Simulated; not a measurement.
Polymorphs of SnO, each relaxed with plane-wave PAW LDA:

A: Cmce
a = 4.4997 Å, b = 4.9959 Å, c = 11.7745 Å, α = 90.00°, β = 90.00°, γ = 90.00°

```
atom  site  symmetry       x       y       z
----  ----  --------  ------  ------  ------
Sn      8f       m..  0.0000  0.1886  0.1174
O       8f       m..  0.0000  0.2718  0.4371
```

B: R3m
a = b = 3.305 Å, c = 11.135 Å, α = β = 90.00°, γ = 120.00°

| atom | site | symmetry | x | y | z |
|---|---|---|---|---|---|
| Sn | 3a | 3m | 0.0000 | 0.0000 | 0.7861 |
| O | 3a | 3m | 0.0000 | 0.0000 | 0.2139 |

C: Pmn2_1
a = 3.292 Å, b = 5.678 Å, c = 3.706 Å, α = β = γ = 90.00°

| atom | site | symmetry | x | y | z |
|---|---|---|---|---|---|
| Sn | 2a | m.. | 0.0000 | 0.2359 | 0.5347 |
| O | 2a | m.. | 0.5000 | 0.1179 | 0.2153 |

Problem. Put the candidates in order of energy per atom at 0 K, lowest first, for LDA.

Solution. C (+0 meV/atom), A (+35 meV/atom), B (+262 meV/atom)

Problem. Give each one's gap.

Solution. A 1.13 eV; B no gap; C 1.19 eV.

Constructed cells (a structure type filled with these elements, in neither database checked): B. Not the usual ambient phase: A; B; C. Weakly bound layers, chains or molecules computed without a dispersion correction, so cells and soft constants are ill determined: A; C. All cells were relaxed under the symmetry of their starts (and spin orders); stability against distortions was not tested throughout. Scalar-relativistic: spin–orbit coupling is off unless named, which matters more the heavier the elements.

Energies hold the estimated change up to a 700 eV cutoff; steps of a few meV lie near the error of the meshes.

Potentials: the later of the program's two PAW sets.
